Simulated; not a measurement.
TiC (rock salt)

```
TiC
1.0
    0.00000     4.29324     4.29324
    2.14662     2.14662     4.29324
    2.14662     2.14662     0.00000
Ti C
2 2
Direct
  0.00000   0.00000   0.00000
  0.50000   0.00000   0.00000
  0.00000   0.50000   0.50000
  0.50000   0.50000   0.50000
```

The atoms are displaced by Q × the pattern below (from a DFPT mode at X = (0.5, 0.5, 0.0), largest move 1; Q in Å), at fixed cell. It is one choice among 2 degenerate patterns. (q is in reciprocal vectors of the primitive cell; the cell shown is doubled to hold the pattern.)

```csv
atom,x,y,z
Ti1,0.000,1.000,0.000
Ti2,0.000,-1.000,0.000
C3,0.000,-0.239,0.000
C4,0.000,0.239,0.000
```

Level of theory: PBEsol (plane waves to 420 eV, PAW, scalar-relativistic). k mesh 19×19×19 (Γ-centred), Fermi-Dirac smearing 0.05 eV. E stands for the smeared free energy. With partly filled bands, energies and forces of such displacements shift with the k mesh and the smearing. The relaxation of TiC began in Pnma and ended in this group. TiC is run without spin polarisation. TiC was relaxed with its symmetry unable to fall. ΔE is measured from the undisplaced structure. The last digit holds for this mesh only.

```json
[
 {"Q (Å)": "-0.2800", "ΔE (meV/cell)": "1271.7"},
 {"Q (Å)": "-0.2333", "ΔE (meV/cell)": "877.5"},
 {"Q (Å)": "-0.1867", "ΔE (meV/cell)": "withheld"},
 {"Q (Å)": "-0.1400", "ΔE (meV/cell)": "311.4"},
 {"Q (Å)": "-0.0933", "ΔE (meV/cell)": "137.4"},
 {"Q (Å)": "-0.0467", "ΔE (meV/cell)": "34.2"},
 {"Q (Å)": "0.0000", "ΔE (meV/cell)": "0.0"},
 {"Q (Å)": "0.0467", "ΔE (meV/cell)": "34.2"},
 {"Q (Å)": "0.0933", "ΔE (meV/cell)": "137.4"},
 {"Q (Å)": "0.1400", "ΔE (meV/cell)": "311.4"},
 {"Q (Å)": "0.1867", "ΔE (meV/cell)": "withheld"},
 {"Q (Å)": "0.2333", "ΔE (meV/cell)": "877.5"},
 {"Q (Å)": "0.2800", "ΔE (meV/cell)": "1271.7"}
]
```

Fit an even polynomial form (powers 2, 4, 6) to the given rows and predict ΔE at Q = 0.1867.

Least squares on the 11 given rows: ΔE = (15700)·Q² + (10190)·Q⁴ + (-45760)·Q⁶, in meV/cell with Q in Å; root-mean-square residual 0.14 meV/cell. At 0.1867 the fit gives 557.7 meV/cell; the calculation gives 557.7 meV/cell, the same to the digits shown. The quadratic term alone would give 547.3 meV/cell.

(A displaced cell: forces are minus the slopes of the energy, force constants its curvatures, and phonons follow from these.)
